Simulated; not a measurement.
Input:

Input:
```yaml
crystal:
  lattice:
    - [3.6153392326, 0.0, 0.0]
    - [0.0, 4.3773585611, 0.0]
    - [0.0, 0.0, 41.0]
  periodic: [true, true, false]
  atoms:
    - { symbol: P, position: [0.0, 0.9315893067, 0.5364246405] }
    - { symbol: P, position: [0.5, 0.5684106933, 0.5364246405] }
    - { symbol: P, position: [0.0, 0.0684106933, 0.4635753595] }
    - { symbol: P, position: [0.5, 0.4315893067, 0.4635753595] }
    - { symbol: S, position: [0.0, 0.9932563755, 0.5875254474] }
    - { symbol: S, position: [0.5, 0.5067436245, 0.5875254474] }
    - { symbol: S, position: [0.0, 0.0067436245, 0.4124745526] }
    - { symbol: S, position: [0.5, 0.4932563755, 0.4124745526] }
kpoints:
  mp_grid: { grid: [18, 14, 1] }
hamiltonian:
  xc: r2scan
  dispersion: d4
  pseudopotentials: { kind: paw }
scf:
  occupations: { method: gaussian, width: 0.05 }
relax:
  f_tol: 0.005
  max_steps: 150
output:
  eigenvalues: true
  stress: true
  write_potential: true
  volumetric_format: []
```

Output (shortened):

```
WARN output.stress: scf.convergence.dr2_threshold = 2.5e-8 eV (the default of a walk held to its f_tol) is looser than the 8e-10 eV advised for a printed …
Relaxation: its limit of steps is 150 (relax.max_steps)
Pseudopotentials: kind: paw
Pseudopotential: P, paw, valence charge 5
Pseudopotential: S, paw, valence charge 6
Functional definition: r2SCAN
Crystal: 8 atoms, lattice volume = 648.851 Å³
Basis set: ecut = 500 eV, 16515 PW (Γ), exchange–correlation on 108×128×1200 points (64 copies of the dense FFT grid, shifted against one another)
Bands: 30, of which v1, the nominal top of the filled ones, is band 22 counted from 1 (21 counted from 0)
Symmetry: 8 space group operations
Space group: Pmna (ITA 53), of the structure as read, at distance tolerance 8.7e-5 Å
k-points: 80 of 252
PAW frozen core: P, regenerated for the run's functional
PAW frozen core: S, regenerated for the run's functional
Initial wavefunctions: pseudopotential atomic-orbital guess
Eigensolver: davidson
Functional: x = r2scan, c = r2scan; τ floored in thin density (d = 2e-4 eV/Å³)
all-band conjugate gradients solve this SCF's bands
SCF 1 converged in 7 iterations: F = -6658.105191 eV  dr2 = 7.11e-8
relax step   1: F+E_penalty+E_count = -6658.10519051 eV  Δ(F+E_penalty+E_count) = +0.000e0 eV  max|allowed force component| = 5.445e-1 eV/Å  Δτ_max = 0.0000 Å  (7 SCF iters, dr2 threshold 6.25e-7 eV, accepted)
density extrapolation: transplant  |δρ|_rms = 1.557e-2 e/Å³  SAD shift = 1.172e-2 e/Å³
Crystal: 8 atoms, lattice volume = 648.851 Å³
Initial density: handed on by an earlier stage of this run
Initial wavefunctions: those handed on with the density
SCF 2 converged in 5 iterations: F = -6658.153563 eV  dr2 = 7.38e-6
relax step   2: F+E_penalty+E_count = -6658.15356293 eV  Δ(F+E_penalty+E_count) = -4.837e-2 eV  max|allowed force component| = 8.572e-2 eV/Å  Δτ_max = 0.0534 Å  (5 SCF iters, dr2 threshold 1.85e-5 eV, accepted)
density extrapolation: transplant  |δρ|_rms = 1.589e-2 e/Å³  SAD shift = 4.547e-3 e/Å³
Crystal: 8 atoms, lattice volume = 648.851 Å³
SCF 3 converged in 6 iterations: F = -6658.155762 eV  dr2 = 4.22e-8
relax step   3: F+E_penalty+E_count = -6658.15576204 eV  Δ(F+E_penalty+E_count) = -2.199e-3 eV  max|allowed force component| = 2.197e-2 eV/Å  Δτ_max = 0.0221 Å  (6 SCF iters, dr2 threshold 4.59e-7 eV, accepted)
density extrapolation: transplant  |δρ|_rms = 1.596e-2 e/Å³  SAD shift = 1.972e-3 e/Å³
Crystal: 8 atoms, lattice volume = 648.851 Å³
SCF 4 converged in 6 iterations: F = -6658.156230 eV  dr2 = 2.83e-9
relax step   4: F+E_penalty+E_count = -6658.15623030 eV  Δ(F+E_penalty+E_count) = -4.683e-4 eV  max|allowed force component| = 6.328e-3 eV/Å  Δτ_max = 0.0093 Å  (6 SCF iters, accepted)
density extrapolation: transplant  |δρ|_rms = 1.596e-2 e/Å³  SAD shift = 1.360e-3 e/Å³
Crystal: 8 atoms, lattice volume = 648.851 Å³
SCF 5 converged in 6 iterations: F = -6658.156316 eV  dr2 = 1.32e-9
relax step   5: F+E_penalty+E_count = -6658.15631625 eV  Δ(F+E_penalty+E_count) = -8.595e-5 eV  max|allowed force component| = 1.998e-3 eV/Å  Δτ_max = 0.0066 Å  (6 SCF iters, accepted)
Crystal: 8 atoms, lattice volume = 648.851 Å³
SCF 6 converged in 2 iterations: F = -6658.156316 eV  dr2 = 3.09e-10
WARN: The output density's exchange-correlation potential varies sharply where the density is thin …
SCF converged after 2 iterations
Free energy (F): -6658.156316 eV
Harris-Foulkes:  -6658.156316 eV  (|F-HF|=2.50e-10)
Internal energy: -6658.153033 eV  (E = F + TS)
E sigma→0 (E₀):  -6658.154675 eV
Entropy (-TS):   -0.003283 eV (-0.410 meV/atom)
Fermi energy:    -4.942827 eV
--- Per-component energies (eV) ---
  E_band       = -506.305345
  E_kinetic    = 691.511841
  E_local      = -77079.009490  (includes V_loc(G=0)·N_el)
  E_nonlocal   = 247.652339
  E_hartree    = 38141.064127
  E_xc         = -591.376906
  E_vxc        = -628.287865  (∫ρ·V_xc dr)
  E_paw        = -4740.073738  (= ΣΔE_a)
  E_vpaw       = -51.113319  (= ΣTr[D̂ρ^β])
  E_aug_tail   = 0.000006  (compensation charges beyond the density's cutoff)
  E_vtau       = 30.814737  (kinetic-family band-sum trace: ∫τ·v_τ [+ j·A + Jᵃ·Aᵃ] dr)
  E_ewald      = 36673.704977
  E_disp       = -0.823754  (pairwise vdW)
  E_core_change = -0.802436  (= ΣΔE_core)
  E_smearing   = -0.003283  (= −TS)
  E_closure    = 0.000000  (closes the sum)
  Σ components = -6658.156316   (vs F -6658.156316, Δ=0.00e0)
--- Forces (eV/Å), atoms counted from 1 ---
  atom   1  P      0.00000000     0.00087241     0.00200425
  atom   2  P      0.00000000    -0.00087241     0.00200425
  atom   3  P      0.00000000    -0.00087241    -0.00200425
  atom   4  P      0.00000000     0.00087241    -0.00200425
  atom   5  S      0.00000000    -0.00051449    -0.00192466
  atom   6  S      0.00000000     0.00051449    -0.00192466
  atom   7  S      0.00000000     0.00051449     0.00192466
  atom   8  S      0.00000000    -0.00051449     0.00192466
  max |Σ_I F_I| component: 2.78e-17 eV/Å
--- 2D stress c σ (N/m, compression-positive) ---
       -6.104043       0.000000       0.000000
        0.000000      -4.837050       0.000000
        0.000000       0.000000       0.000000
  P = ½ c Tr σ = -5.4705 N/m
  The stress holds the Pulay correction. Without it, at fixed plane waves: P = -5.4902 N/m
  The stress includes an estimate of the error left by incomplete SCF convergence (largest component  0.0000 N/m …
--- Band table (eV; the first three rows and the last of 80) ---
  k-point 0: bands = ["-21.4571", "-21.3945", "-17.6838", "-17.6674", "-17.5184", "-17.0178", "-11.8232", "-11.3441", "-11.2302", "-10.5106", "-10.4187", "-10.2376", "-9.5027", "-9.3863", "-7.5267", "-7.1999", "-6.8028", "-6.7664", "-6.5533", "-6.1318", …
  k-point 1: bands = ["-21.4323", "-21.3701", "-17.7750", "-17.7712", "-17.4478", "-16.9719", "-11.9432", "-11.4582", "-11.1888", "-10.4456", "-10.3485", "-10.1647", "-9.4791", "-9.3634", "-7.5815", "-7.1321", "-6.7843", "-6.6598", "-6.5436", "-6.1250", …
  k-point 2: bands = ["-21.3591", "-21.2984", "-17.9891", "-17.9884", "-17.3351", "-16.8705", "-12.2364", "-11.7416", "-11.0919", "-10.2852", "-10.1455", "-9.9718", "-9.4100", "-9.2970", "-7.7180", "-7.0117", "-6.7308", "-6.5179", "-6.3777", "-6.0588", …
  k-point 79: bands = ["-19.4546", "-19.4546", "-19.4225", "-19.4225", "-15.0267", "-15.0267", "-14.6922", "-14.6922", "-11.3826", "-11.3826", "-11.3347", "-11.3347", "-9.4871", "-9.4871", "-9.4818", "-9.4818", "-8.1204", "-8.1204", "-7.0992", "-7.0992", …
  band table: 30 of 30 bands, residual norms ≤ 1.0e-3 eV
--- Relaxed structure (5 steps of the walk, 5 accepted, 0 SCFs on fresh bases) ---
  F+E_penalty+E_count = -6658.15631625 eV   max|allowed force component| = 1.998e-3 eV/Å
  cell:  # Å, volume = 648.8511 Å³
    - [3.6153392326, 0.0, 0.0]
    - [0.0, 4.3773585611, 0.0]
    - [0.0, 0.0, 41.0]
  atoms:
    - { symbol: P, position: [0.0, 0.9231671210024155, 0.5374430881149305] }
    - { symbol: P, position: [0.5000000000000001, 0.5768328789975845, 0.5374430881149305] }
    - { symbol: P, position: [0.0, 0.07683287899758451, 0.46255691188506964] }
    - { symbol: P, position: [0.5000000000000001, 0.42316712100241555, 0.46255691188506964] }
    - { symbol: S, position: [0.0, 0.9888599768410652, 0.5883664811272843] }
    - { symbol: S, position: [0.5000000000000001, 0.5111400231589346, 0.5883664811272843] }
    - { symbol: S, position: [0.0, 0.011140023158934632, 0.4116335188727157] }
    - { symbol: S, position: [0.5000000000000001, 0.48885997684106536, 0.4116335188727157] }
```

Cost: around 15 core-minutes (rough) on shared cores.

This run is a variant of the relaxed cell: strain +4 % along x, +4 % along y, atoms relaxed.

The layer was typed in or built on a layer type; whether it exists free-standing was not checked. The strained cell keeps its size and symmetry.

Potentials: the later of the program's two PAW sets.

The program is a plane-wave DFT code.
